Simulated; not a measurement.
Relaxed-ion elastic tensor of HfO2 (fluorite, Fm-3m) in GPa (Voigt order), PBEsol in a plane-wave PAW code; density 10.89 g/cm³, 10.70 Å³ per atom.

```csv
,1,2,3,4,5,6
1,576,109,109,0.0,0.0,0.0
2,109,576,109,0.0,0.0,0.0
3,109,109,576,0.0,0.0,0.0
4,0.0,0.0,0.0,69.8,0.0,0.0
5,0.0,0.0,0.0,0.0,69.8,0.0
6,0.0,0.0,0.0,0.0,0.0,69.8
```

Problem. Is the crystal mechanically stable?

Solution. Yes: the smallest eigenvalue of C is 69.8 GPa.

Problem. Work out the Voigt, Reuss and Hill averages.

Solution. K_V = 265, K_R = 265, K_H = 265; G_V = 135, G_R = 97.0, G_H = 116 GPa.

Problem. Give Young's modulus, Poisson's ratio, Pugh's ratio and the universal anisotropy index.

Solution. E = 9KG/(3K + G) = 304 GPa; ν = 0.31; K/G = 2.28 (ductile by the Pugh limit of 1.75); A_U = 5G_V/G_R + K_V/K_R − 6 = 1.98.

Problem. Estimate the sound speeds and the Debye temperature.

Solution. v_l = √((K + 4G/3)/ρ) = 6210 m/s, v_t = √(G/ρ) = 3270 m/s, mean 3650 m/s; Θ = (h/k)(3n/4πV)^(1/3) v_m = 493 K.

Problem. Give the Zener ratio and Young's modulus along [100], [110] and [111].

Solution. A = 2C44/(C11 − C12) = 0.30; 1/E = S11 − 2(S11 − S12 − S44/2)Γ with Γ = 0, 1/4, 1/3 gives 541, 229, 192 GPa.

Problem. Solve the Christoffel equation for the three sound speeds along [100], [110], [111].

Solution. Eigenvalues of C_ijkl n_j n_l equal ρv². In km/s, slowest first: [100] 2.53, 2.53, 7.27; [110] 2.53, 4.63, 6.15; [111] 4.05, 4.05, 5.73.

This is a known high-temperature phase of the composition, computed here at zero pressure and temperature. The cell was relaxed with PBEsol under the symmetry of its start; whether a distortion lowers the energy is not shown. No spin polarisation was allowed. Scalar-relativistic: spin–orbit coupling is off unless named, which matters more the heavier the elements.

Potentials: the earlier of the program's two PAW sets. The files were generated under PBE; for other functionals the program regenerates the frozen cores, and for LDA and PBEsol the local potential too.
